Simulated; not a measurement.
**PaSb (CsCl-type structure)**

The computed numbers are results of PBE+U (U_eff = 3 eV on Pa 5f), scalar-relativistic (collinear spin) in a plane-wave PAW code at 420 eV, Γ-centred 10×10×10 mesh, 0.05 eV Gaussian smearing; PAW files: the program's generated set soft_2.

```
Pa Sb
1.0
     3.81883    0.00000    0.00000
     0.00000    3.81883    0.00000
     0.00000    0.00000    3.81883
Pa Sb
1 1
Direct
  0.00000 0.00000 0.00000
  0.50000 0.50000 0.50000
```

This is a trial structure: such lanthanide and actinide compounds mostly take the rock-salt structure.

Magnetic state: ferromagnetic, site spin moments Pa 1.19 μB.

The cell is relaxed to zero pressure at this level.

The cell has space group Pm-3m (read at 0.01 Å). In it the stress is 0.00, 0.00, 0.00, 0.24, 0.24, -0.24 GPa, so the shape isn't fully relaxed, and the largest force component 0.000 eV/Å. Each change below starts from this cell, without further relaxation. Stress is in GPa, positive in compression, in the order xx, yy, zz, yz, xz, xy; energies are counted from the cell above and are free energies with the smearing's entropy, which match forces and stress in a metal.

Question: What happens when atom 2 (Sb) is moved by 0.12 Å along y?

Answer: The energy changes by 28.3 meV per cell, and the force on it along the shift is -0.465 eV/Å (−F/u = 3.88 eV/Å²). Stress: 0.52, 0.02, 0.52, 0.24, 0.24, -0.24.
| atom | Fx (eV/Å) | Fy | Fz |
| --- | --- | --- | --- |
| Pa1 | 0.000 | 0.465 | 0.000 |
| Sb2 | 0.000 | -0.465 | 0.000 |
In a harmonic crystal the energy would rise by −½F·u = ½ × 3.88 × 0.12² eV = 27.9 meV, which matches.

With a Hubbard U or exact exchange the result depends on the state in which the open shell ends, and a lower one can't be excluded. Spin–orbit coupling, which matters for such heavy elements, is left out. The order of the orbitals lowers the symmetry, along an axis that is one of several equivalent ones. Site moments are of spin, integrated over atomic spheres. A U this large suits insulating oxides and halides; in metallic or weakly ionic compounds it tends to overlocalise the f shell and to swell the cell, often by several per cent. Moments, order and f weight that it makes in a metal aren't predictions.

Time and hardware: of two timed runs behind this (inputs of 2 atoms), the shorter took 26 s of wall time and the longer 58 s, on 2 threads (processor not recorded). For example: PBE+U single point, 58 s. The program was a development build.
